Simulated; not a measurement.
An input:

Input:
```yaml
crystal:
  lattice:
    - [5.511611519, 0.0, 0.0]
    - [0.0, 5.511611519, 0.0]
    - [0.0, 0.0, 3.2500775736]
  atoms:
    - { symbol: Zn, position: [0.1818424911, 0.1818424911, 0.5] }
    - { symbol: Zn, position: [0.8181575089, 0.8181575089, 0.5] }
    - { symbol: Zn, position: [0.3181575089, 0.6818424911, 0.0] }
    - { symbol: Zn, position: [0.6818424911, 0.3181575089, 0.0] }
    - { symbol: O, position: [0.8173738758, 0.1826261242, 0.5] }
    - { symbol: O, position: [0.1826261242, 0.8173738758, 0.5] }
    - { symbol: O, position: [0.3173738758, 0.3173738758, 0.0] }
    - { symbol: O, position: [0.6826261242, 0.6826261242, 0.0] }
kpoints:
  mp_grid: { grid: [5, 5, 9] }
hamiltonian:
  xc: r2scan
  pseudopotentials: { kind: paw }
scf:
  occupations: { method: gaussian, width: 0.01 }
relax:
  f_tol: 0.002
  max_steps: 60
  cell: { stress_tol: 0.015 }
output: { eigenvalues: true }
```

**Question.** How many symmetry operations and irreducible k-points will the run report?

**Answer.** 16 operations, 30 of 225 k-points.

**Question.** With a cutoff of 500 eV, how many plane waves at Γ?

**Answer.** 2527.

It took around 70 core-seconds (rough) on shared server cores.

Space group P4_2/mnm. The workflow started from a Materials Project entry (that database holds measured and hypothetical structures alike); the Crystallography Open Database copy checked does not list it. It is not the phase usual at ambient conditions (space group No. 186). Symmetry was held in the r²SCAN relaxation; its stability against distortions is not shown here.

Potentials: the later of the program's two PAW sets.

The program is a plane-wave DFT code.
